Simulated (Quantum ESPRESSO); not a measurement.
```
GaS
1.0
    3.57017     0.00000     0.00000
   -1.78508     3.09186     0.00000
    0.00000     0.00000    18.20000
S Ga
2 2
Direct
  0.00000   0.00000   0.12654
  0.00000   0.00000   0.87346
  0.33333   0.66667   0.93306
  0.33333   0.66667   0.06694
```

The layer was cut from Materials Project entry mp-2507 and relaxed with PBEsol in a cell 18.2 Å high, with the Coulomb interaction truncated along z.

### Question
What does PBEsol (Quantum ESPRESSO, PseudoDojo norm-conserving, 80 Ry, no spin-orbit coupling) give for the electronic structure near the Fermi level?

### Answer
The PBEsol gap is indirect, 2.46 eV, from 69 % of the way from K to Γ to M; the smallest direct gap is 2.76 eV. Another valence extremum on the path lies within 0.02 eV, too close to call. The valence-band maximum lies 6.24 eV below the vacuum level. Spin-orbit splittings are left out.
